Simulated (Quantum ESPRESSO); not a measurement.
Field gradients of NaSO3F from PBE PAW (JTH datasets; density from pw.x of a modified build of Quantum ESPRESSO, gradients reconstructed from it by a script). The input of pw.x:

```
&CONTROL
  calculation = 'scf'
  prefix = 'x'
  pseudo_dir = './pseudo'
  outdir = './out'
  tprnfor = .true.
/
&SYSTEM
  ibrav = 0
  nat = 12
  ntyp = 4
  ecutwfc = 60
  ecutrho = 240
  occupations = 'fixed'
  nbnd = 44
/
&ELECTRONS
  conv_thr = 1e-11
/
ATOMIC_SPECIES
Na 22.990 Na.GGA_PBE-JTH.UPF
S 32.060 S.GGA_PBE-JTH.UPF
O 15.999 O.GGA_PBE-JTH.UPF
F 18.998 F.GGA_PBE-JTH.UPF
CELL_PARAMETERS angstrom
    5.568250019649     0.000000000000     0.000000000000
   -2.784125009824     4.822245971639     0.000000000000
    0.000000000000     0.000000000000     6.792880000000
ATOMIC_POSITIONS crystal
Na     0.000000000000     0.000000000000     0.500000000000
Na     0.000000000000     0.000000000000     0.000000000000
S      0.333333333333     0.666666666667     0.295768518566
S      0.666666666667     0.333333333333     0.704231481434
O      0.186010000000     0.813990000000     0.244360000000
O      0.813990000000     0.186010000000     0.755640000000
O      0.186010000000     0.372020000000     0.244360000000
O      0.813990000000     0.627980000000     0.755640000000
O      0.627980000000     0.813990000000     0.244360000000
O      0.372020000000     0.186010000000     0.755640000000
F      0.333333333333     0.666666666667     0.529390000000
F      0.666666666667     0.333333333333     0.470610000000
K_POINTS automatic
5 5 4 0 0 0
```
The cell was made here from a computed Materials Project entry: S3 and its equivalents moved by 0.04 Å along (0.00, 0.00, 1.00), space group kept. The parent is NaSO3F in P-3m1; whether this form has been observed was not checked. Stability against distortions was not tested.

Vzz is the sum of three terms, each taken along its main axis: the smooth valence density, the ions (nucleus and frozen core) with the augmentation charges of all other spheres, and the all-electron minus smooth density in the atom's own sphere. The split hangs on the datasets.  Cores are frozen. Against all-electron runs on small test molecules, this scheme's |Vzz| missed by −3 % on S, −2 to +6 % on O, −6 to +4 % (−29 % in KF) on F. Na had no test against all-electron runs.

```csv
site,smooth valence density,ions and other spheres,own sphere,Vzz (a.u.)
Na1 (atom 1),0.033,-0.038,…,…
Na2 (atom 2),-0.197,0.197,…,…
"S (atoms 3, 4)",0.442,-0.250,…,…
"O (atoms 5, 6, 7, 8, 9, 10)",-0.443,0.816,…,…
"F (atoms 11, 12)",-0.009,0.435,…,…
```

Question: Fill in the missing entries.

Answer: 
- Na1 (atom 1), own sphere: -0.060
- Na1 (atom 1), Vzz (a.u.): -0.065
- Na2 (atom 2), own sphere: -0.024
- Na2 (atom 2), Vzz (a.u.): -0.025
- S (atoms 3, 4), own sphere: 0.796
- S (atoms 3, 4), Vzz (a.u.): 0.988
- O (atoms 5, 6, 7, 8, 9, 10), own sphere: 1.042
- O (atoms 5, 6, 7, 8, 9, 10), Vzz (a.u.): 1.416
- F (atoms 11, 12), own sphere: 1.994
- F (atoms 11, 12), Vzz (a.u.): 2.420
